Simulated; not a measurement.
Values for one crystal, relaxed and computed with DFT-PBEsol with PAW potentials; other levels are named.

Volume per atom: 13.75 Å³
Electronic character: metallic (no gap)
Bulk modulus (Birch–Murnaghan fit): 313 GPa
Density of states at the Fermi level: 1.9 states/eV per atom (mean over ±0.08 eV)
Gap with spin–orbit coupling: none (metallic)
Pressure derivative B′: 4.8
Elastic constants (relaxed ions, GPa): C11 = 48.6, C12 = 445, C44 = 189

Task: Which compound is it?
(A) Mo, bcc (W type)
(B) Ag, dhcp (α-La type)
(C) Na, bcc (W type)
(D) Ru, bcc (W type)

Result: D, Ru, bcc (W type)

Space group Im-3m (bcc (W type)). The start of the workflow was typed in or built on a structure type; neither database checked (COD, Materials Project) lists it. It is not the phase usual at ambient conditions (space group No. 194). Symmetry was held in the PBEsol relaxation. At this level the phase is mechanically unstable. No spin polarisation was allowed. As this level gives no gap, shear constants depend on the k-mesh and smearing (Fermi–Dirac, 0.1 eV here). On the denser mesh and wider smearing of the elastic run this cell carries a stress of 0.5 GPa. Scalar-relativistic: spin–orbit coupling is off unless named, which matters more the heavier the elements.

Potentials: the earlier of the program's two PAW sets. The files were generated under PBE; for other functionals the program regenerates the frozen cores, and for LDA and PBEsol the local potential too.
